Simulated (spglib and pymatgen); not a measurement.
**HgO in P3₂21**

Space group P3₂21 (No. 154); a = b = 3.7473 Å, c = 8.8990 Å, α = β = 90.00°, γ = 120.00°

```json
[
 {"atom": "Hg", "site": "3a", "symmetry": ".2.", "x": "0.7653", "y": "0.7653", "z": "0.0000"},
 {"atom": "O", "site": "3b", "symmetry": ".2.", "x": "0.4449", "y": "0.4449", "z": "0.5000"}
]
```

**Question.** Generate every atomic position in the conventional cell.

**Answer.** 6 atoms, in fractional coordinates:

```csv
atom,x,y,z
Hg,0.0000,0.2347,0.3333
Hg,0.2347,0.0000,0.6667
Hg,0.7653,0.7653,0.0000
O,0.0000,0.5551,0.8333
O,0.4449,0.4449,0.5000
O,0.5551,0.0000,0.1667
```

Structure: Materials Project mp-1077107, relaxed with DFT. By spglib and pymatgen, symprec 0.01 Å.
